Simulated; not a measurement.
Ta₃N₅ in space group Cmcm (No. 63; Pearson symbol oS32) at seven volumes, the unnamed program at the LDA level (PAW), shape and atoms relaxed at each. One row is withheld.

| V (Å³/atom) | P (GPa) | gap on the k-mesh (eV) |
|---|---|---|
| 11.319 | 30.43 | 1.01 |
| 11.692 | ? | ? |
| 12.065 | 8.65 | 1.08 |
| 12.438 | 0.00 | 1.10 |
| 12.811 | -7.40 | 1.12 |
| 13.184 | -13.68 | 1.14 |
| 13.557 | -18.93 | 1.16 |

Fit the shown pressures and predict the withheld one.

Third-order Birch–Murnaghan: P = (3/2)B₀(x^(7/2) − x^(5/2))[1 + (3/4)(B′ − 4)(x − 1)] with x = (V₀/V)^(2/3). Least squares on the six rows gives V₀ = 12.438 Å³/atom, B₀ = 264.5 GPa, B′ = 4.24. At V = 11.692, x = 1.0421 and P = 18.66 GPa. The run itself gave 18.73 GPa.

Do the same for the gap.

A parabola in y = ln(V/V₀) gives E_g = 1.10 + (0.8)y + (-2)y² eV; at y = -0.0619 the fit, with its coefficients unrounded, gives 1.05 eV. The run gave 1.05 eV.

The workflow started from a Materials Project entry (that database holds measured and hypothetical structures alike); the Crystallography Open Database files this formula in space group No. 63, but the cells were not matched. Whether it is the stable phase at ambient conditions was not checked. Symmetry was held in the LDA relaxation; its stability against distortions is not shown here. The run is not spin-polarised. Scalar-relativistic: spin–orbit coupling is off unless named, which matters more the heavier the elements.

Potentials: the later of the program's two PAW sets.
